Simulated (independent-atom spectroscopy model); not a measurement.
## X-ray reflectivity of WSe₂ / AlAs / NbN / Nb₂O₅ / Al₂O₃

Model calculation of the specular X-ray reflectivity by Parratt recursion with Névot-Croce roughness and Henke factors; no beam divergence or background; θ is the grazing angle of incidence, not 2θ. Photon energy 6930.3 eV; layers from the top.

```
layer  density (g/cm³)  thickness (nm)  roughness of its top (nm)
 WSe₂             7.96            3.54                        0.8
 AlAs              3.4            9.01                       0.83
  NbN             7.21            30.1                       0.52
Nb₂O₅             4.24            53.9                       0.93
Al₂O₃             3.95       substrate                        0.5
```

| θ (°) | log₁₀ R |
| --- | --- |
| 0.06 | -0.01 |
| 0.07 | -0.01 |
| 0.08 | -0.01 |
| 0.09 | -0.02 |
| 0.1 | -0.02 |
| 0.11 | -0.02 |
| 0.12 | -0.02 |
| 0.13 | -0.02 |
| 0.14 | -0.03 |
| 0.15 | -0.03 |
| 0.16 | -0.03 |
| 0.17 | -0.03 |
| 0.18 | -0.04 |
| 0.19 | -0.04 |
| 0.2 | -0.04 |
| 0.21 | -0.04 |
| 0.22 | -0.05 |
| 0.23 | -0.05 |
| 0.24 | -0.06 |
| 0.25 | -0.06 |
| 0.26 | -0.07 |
| 0.27 | -0.07 |
| 0.28 | -0.08 |
| 0.29 | -0.09 |
| 0.3 | -0.10 |
| 0.31 | -0.11 |
| 0.32 | -0.12 |
| 0.33 | -0.14 |
| 0.34 | -0.17 |
| 0.35 | -0.22 |
| 0.36 | -0.29 |
| 0.37 | -0.40 |
| 0.38 | -0.59 |
| 0.39 | -0.80 |
| 0.4 | -0.74 |
| 0.41 | -0.54 |
| 0.42 | -0.42 |
| 0.43 | -0.38 |
| 0.44 | -0.42 |
| 0.45 | -0.51 |
| 0.46 | -0.62 |
| 0.47 | -0.65 |
| 0.48 | -0.61 |
| 0.49 | -0.60 |
| 0.5 | -0.62 |
| 0.51 | -0.70 |
| 0.52 | -0.82 |
| 0.53 | -0.96 |
| 0.54 | -1.06 |
| 0.55 | -1.09 |
| 0.56 | -1.08 |
| 0.57 | -1.08 |
| 0.58 | -1.11 |
| 0.59 | -1.18 |
| 0.6 | -1.32 |
| 0.61 | -1.53 |
| 0.62 | -1.77 |
| 0.63 | -1.97 |
| 0.64 | -2.02 |
| 0.65 | -1.95 |

The reflectivity stays below one half from 0.37° on. Away from its ends the grid shows 3 minima deeper than 0.02 in log₁₀ R, and log₁₀ R is -2.0 at 0.65°.
